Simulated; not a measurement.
Si:
Space group R-3m, hexagonal axes (No. 166); a = b = 3.831 Å, c = 28.372 Å, α = β = 90.00°, γ = 120.00°

| atom | site | symmetry | x | y | z |
|---|---|---|---|---|---|
| Si | 6c | 3m | 0.0000 | 0.0000 | 0.2641 |
| Si | 6c | 3m | 0.0000 | 0.0000 | 0.1807 |
| Si | 6c | 3m | 0.0000 | 0.0000 | 0.0414 |
(The calculation used a cell of 6 atoms; values per cell refer to that cell.)

Relaxed at zero pressure with the unnamed program at the PBEsol level (PAW).

Task: The volume is raised by 3 % and shape and atoms relax at that volume. What pressure results, and how do the axes share the change?

Result: -2.6 GPa; a 1.0 %, b 1.0 %, c 0.9 %; the energy rises by 5 meV/atom.

Task: The gap sampled on the k-mesh is 0.38 eV before. And after?

Result: 0.44 eV.

Task: Give the new structure.

Result: 
Space group R-3m, hexagonal axes (No. 166); a = b = 3.869 Å, c = 28.641 Å, α = β = 90.00°, γ = 120.00°

```json
[
 {"atom": "Si", "site": "6c", "symmetry": "3m", "x": "0.0000", "y": "0.0000", "z": "0.2641"},
 {"atom": "Si", "site": "6c", "symmetry": "3m", "x": "0.0000", "y": "0.0000", "z": "0.1806"},
 {"atom": "Si", "site": "6c", "symmetry": "3m", "x": "0.0000", "y": "0.0000", "z": "0.0414"}
]
```

The phase is kept; no other phase was compared at this pressure.

The start of the workflow was typed in or built on a structure type; neither database checked (COD, Materials Project) lists it. It is not the phase usual at ambient conditions (space group No. 227). The PBEsol relaxation kept the symmetry of its start; of distortions, only those at the zone centre were tested.

Potentials: the later of the program's two PAW sets.
